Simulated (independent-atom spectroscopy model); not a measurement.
# X-ray reflectivity of WSe₂ / Ta / Sn / Cr / SrTiO₃

Model calculation of the specular X-ray reflectivity by Parratt recursion with Névot-Croce roughness and Henke factors; no beam divergence or background; θ is the grazing angle of incidence, not 2θ. Photon energy 10000 eV; layers from the top.

```
 layer  density (g/cm³)  thickness (nm)  roughness of its top (nm)
  WSe₂             8.06            9.68                       0.49
    Ta            16.08            2.47                       0.58
    Sn             6.68            12.7                       0.82
    Cr             6.56            36.6                       0.43
SrTiO₃             5.12       substrate                       0.23
```

(θ (°), log₁₀ R): (0.060, -0.01), (0.070, -0.01), (0.080, -0.01), (0.090, -0.01), (0.100, -0.01), (0.110, -0.02), (0.120, -0.02), (0.130, -0.02), (0.140, -0.02), (0.150, -0.02), (0.160, -0.03), (0.170, -0.03), (0.180, -0.03), (0.190, -0.03), (0.200, -0.04), (0.210, -0.04), (0.220, -0.05), (0.230, -0.05), (0.240, -0.06), (0.250, -0.07), (0.260, -0.08), (0.270, -0.10), (0.280, -0.13), (0.290, -0.19), (0.300, -0.24), (0.310, -0.31), (0.320, -0.37), (0.330, -0.47), (0.340, -0.65), (0.350, -0.83), (0.360, -1.03), (0.370, -1.40), (0.380, -2.02), (0.390, -2.82), (0.400, -2.93), (0.410, -2.14), (0.420, -1.75), (0.430, -1.60), (0.440, -1.56), (0.450, -1.47), (0.460, -1.34), (0.470, -1.26), (0.480, -1.26), (0.490, -1.30), (0.500, -1.32), (0.510, -1.30), (0.520, -1.29), (0.530, -1.34), (0.540, -1.45), (0.550, -1.56), (0.560, -1.63), (0.570, -1.68), (0.580, -1.76), (0.590, -1.92), (0.600, -2.15), (0.610, -2.38), (0.620, -2.51), (0.630, -2.60), (0.640, -2.73), (0.650, -2.91)

The reflectivity stays below one half from 0.31° on. Away from its ends the grid shows 2 minima deeper than 0.02 in log₁₀ R, and log₁₀ R is -2.9 at 0.65°.
